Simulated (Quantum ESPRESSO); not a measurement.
**Band energies of GeS2 monolayer at +2 % uniaxial strain**

```
GeS2
1.0
    3.52941     0.00000     0.00000
    0.00000     3.46021     0.00000
    0.00000     0.00000    15.80000
S Ge
2 1
Direct
  0.00000   0.50000   0.91075
  0.50000   0.00000   0.08925
  0.00000   0.00000   0.00063
```

norm-conserving PBEsol (Quantum ESPRESSO, 78 Ry, without SOC); path ΓXSYΓS; energies in eV from the valence-band maximum.

```csv
k (1/Å),point,band 9,band 10,band 11,band 12,band 13,band 14,band 15,band 16
0.00,Γ,-3.36,-3.14,-2.21,-0.58,-0.39,1.22,1.85,5.18
0.11,,-3.57,-3.12,-2.21,-0.71,-0.38,1.43,1.97,5.23
0.34,,-4.34,-3.00,-2.41,-1.30,-0.28,1.73,3.36,4.66
0.57,,-4.58,-2.94,-2.81,-1.68,-0.13,1.72,3.95,5.14
0.79,,-4.62,-3.20,-2.67,-1.96,-0.02,1.64,4.23,4.91
0.91,X,-4.63,-3.21,-2.65,-2.01,0.00,1.62,4.34,4.86
1.02,,-4.60,-3.28,-2.83,-2.01,-0.12,1.83,4.47,4.68
1.24,,-4.35,-4.28,-3.05,-2.07,-0.86,2.37,3.89,4.67
1.46,,-5.16,-3.91,-3.17,-2.40,-1.51,2.06,3.48,3.83
1.69,,-5.36,-3.42,-3.37,-2.90,-1.79,1.87,3.10,3.23
1.80,S,-5.36,-3.41,-3.29,-3.02,-1.84,1.86,3.02,3.15
1.90,,-5.36,-3.51,-3.26,-2.93,-1.80,1.87,3.08,3.20
2.10,,-5.21,-3.91,-3.11,-2.54,-1.57,1.99,3.49,3.54
2.30,,-4.62,-4.31,-2.99,-2.20,-1.10,2.25,3.78,4.29
2.50,,-4.58,-3.62,-2.94,-2.09,-0.47,1.93,4.26,4.73
2.61,,-4.65,-3.24,-2.88,-2.07,-0.23,1.57,4.39,4.62
2.71,Y,-4.67,-3.13,-2.81,-2.07,-0.15,1.40,4.33,4.72
2.80,,-4.66,-3.13,-2.83,-2.02,-0.16,1.40,4.22,4.77
3.00,,-4.62,-2.96,-2.96,-1.75,-0.27,1.45,3.94,5.05
3.20,,-4.46,-3.15,-2.48,-1.40,-0.42,1.45,3.92,4.77
3.40,,-3.75,-3.30,-2.21,-0.79,-0.54,1.34,2.68,5.10
3.60,Γ,-3.36,-3.14,-2.21,-0.58,-0.39,1.22,1.85,5.18
3.78,,-3.61,-3.40,-2.20,-0.74,-0.54,1.61,2.31,5.27
3.96,,-4.16,-3.79,-2.32,-1.16,-0.78,2.41,3.45,4.82
4.14,,-4.71,-3.95,-2.61,-1.64,-0.99,2.89,4.30,4.46
4.32,,-5.09,-3.91,-2.93,-2.06,-1.21,2.58,4.03,4.21
4.50,,-5.29,-3.76,-3.19,-2.43,-1.48,2.12,3.63,3.78
4.69,,-5.35,-3.55,-3.31,-2.78,-1.73,1.89,3.21,3.34
4.87,S,-5.36,-3.41,-3.29,-3.02,-1.84,1.86,3.02,3.15
```

The PBEsol gap is indirect, 1.22 eV, from X to Γ; the smallest direct gap is 1.55 eV.

Spin-orbit splittings are left out.

Geometry strained from the cell relaxed with PBEsol, atoms relaxed again.

This is a model layer cut from the bulk structure; whether it is stable on its own was not checked.

Letters of k points follow the standard setting of the lattice, whose axes may be ordered differently from the printed cell.
